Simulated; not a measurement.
## LuZn: relaxation

The command:

```bash
dft run input.yaml --threads 2 --pin off --max-ram 2560MiB --backend cpu --events-out ev --progress --plain --runs-dir out
```

The input file (plane waves):

```yaml
crystal:
  lattice:
    - [7.06719761, 0.08142062, -0.10728645]
    - [0.04070981, 3.52744032, 0.00335881]
    - [-0.05364322, 0.00335881, 3.43068277]
  atoms:
    - { symbol: Lu, position: [0.991797, 0.089354, 0.057214] }
    - { symbol: Lu, position: [0.506301, 0.051339, 0.994423] }
    - { symbol: Zn, position: [0.212407, 0.513578, 0.484091] }
    - { symbol: Zn, position: [0.737761, 0.438952, 0.465975] }
kpoints:
  mp_grid: { grid: [3, 5, 5], shift: [0.5, 0.0, 0.0] }
magnetization:
  noncollinear: true
  spin_orbit: true
scf:
  occupations: { method: fermi_dirac }
  lower_state_search: "off"
hamiltonian:
  pseudopotentials: { kind: paw_fr }
  xc: pbe
basis:
  ecutwfc: 420
  fft_grid_basis: typed
relax:
  max_steps: 60
  cell: { p_target: 0.0 }
  f_tol: 0.03
output:
  forces: true
  stress: true
  eigenvalues: true
  bader: true
  populations: true
  elf: true
  write_potential: true
  volumetric_format: npy
  dos:
    e_range: [-12, 8]
    de: 0.05
    projected: { site_lists: { Lu: [Lu], Zn: [Zn] } }
    method: { smearing: { sigma: 0.1, scheme: gaussian } }
  write_density: true
checkpoint:
  read: saved_state
```

Origin of the cell: a known structure type with other elements, at an estimated volume, so it need not be a known compound.

The smearing width isn't typed, so it takes its default of 0.1 eV.

The saved state is a converged single point of the same cell.

Steps («new basis» is an SCF on plane waves selected anew at the same cell):

```
step  ΔF (meV/atom)  max force component (eV/Å)  P (GPa)  volume (Å³)  SCF iterations   step was
   1            0.0                       1.790     3.78        85.49               7   accepted
   2         -182.9                       0.545     0.59        84.64              11   accepted
   3         -202.1                       0.254     1.01        83.59               9   accepted
   4         -208.9                       0.067     0.29        84.32               8   accepted
   5         -209.7                       0.001    -0.02        84.69               8   accepted
   6         -209.7                       0.001    -0.02        84.69               8  new basis
   7         -209.7                       0.000     0.00        84.67               6   accepted
   8         -209.7                       0.000     0.00        84.67               6  new basis
```

Step 1, with forces in eV/Å:

```xyz
4
Lattice="7.067 0.081 -0.107 0.041 3.527 0.003 -0.054 0.003 3.431" Properties=species:S:1:pos:R:3:forces:R:3 pbc="T T T" step=1
Lu    7.010    0.396    0.090    0.025   -1.688   -1.543
Lu    3.527    0.226    3.357   -1.040   -0.883   -0.337
Zn    1.496    1.831    1.640    1.154    0.781    0.844
Zn    5.207    1.610    1.521   -0.139    1.790    1.036
```

Step 2, with forces in eV/Å:

```xyz
4
Lattice="7.073 0.024 -0.064 0.012 3.490 -0.005 -0.033 -0.005 3.429" Properties=species:S:1:pos:R:3:forces:R:3 pbc="T T T" step=2
Lu    7.024    0.190    0.018   -0.231   -0.474   -0.436
Lu    3.436    0.114    3.379   -0.175   -0.247   -0.028
Zn    1.610    1.830    1.697    0.331    0.176    0.158
Zn    5.195    1.730    1.608    0.075    0.545    0.305
```

Step 3, with forces in eV/Å:

```xyz
4
Lattice="7.285 0.006 -0.027 0.005 3.444 -0.006 -0.018 -0.005 3.332" Properties=species:S:1:pos:R:3:forces:R:3 pbc="T T T" step=3
Lu    7.208    0.125    0.013   -0.107   -0.221   -0.204
Lu    3.541    0.089    3.312   -0.075   -0.111   -0.010
Zn    1.696    1.801    1.655    0.149    0.077    0.069
Zn    5.361    1.754    1.618    0.034    0.255    0.145
```

Step 4, with forces in eV/Å:

```xyz
4
Lattice="7.257 -0.013 -0.003 -0.004 3.433 -0.010 -0.005 -0.009 3.385" Properties=species:S:1:pos:R:3:forces:R:3 pbc="T T T" step=4
Lu    7.156    0.077    0.010    0.039   -0.054   -0.067
Lu    3.536    0.067    3.385   -0.041   -0.024   -0.020
Zn    1.710    1.786    1.682    0.022    0.029    0.042
Zn    5.349    1.774    1.679   -0.020    0.048    0.045
```

Step 8, with forces in eV/Å:

```xyz
4
Lattice="7.239 -0.002 0.003 0.001 3.421 0.000 -0.002 0.000 3.419" Properties=species:S:1:pos:R:3:forces:R:3 pbc="T T T" step=8
Lu    7.146    0.077    0.005    0.000    0.000    0.000
Lu    3.525    0.079    3.422    0.000    0.000    0.000
Zn    1.716    1.790    1.712    0.000    0.000    0.000
Zn    5.336    1.788    1.713    0.000    0.000    0.000
```

* Free energy lowered by: 209.7 meV/atom
* Volume change: -0.96 %
* Final pressure: 0.00 GPa
* Relaxation steps listed: 8
* Formation energy (elements under the same functional, gases as molecules, uncorrected): -0.334 eV/atom
* Gap on the mesh: none (metal)

Caveats: the k mesh is coarse if the cell is a metal.

Time: 20 min on 2 threads of Arm Neoverse N1, with other jobs on the host, peak memory 1.1 GiB, from a saved density.
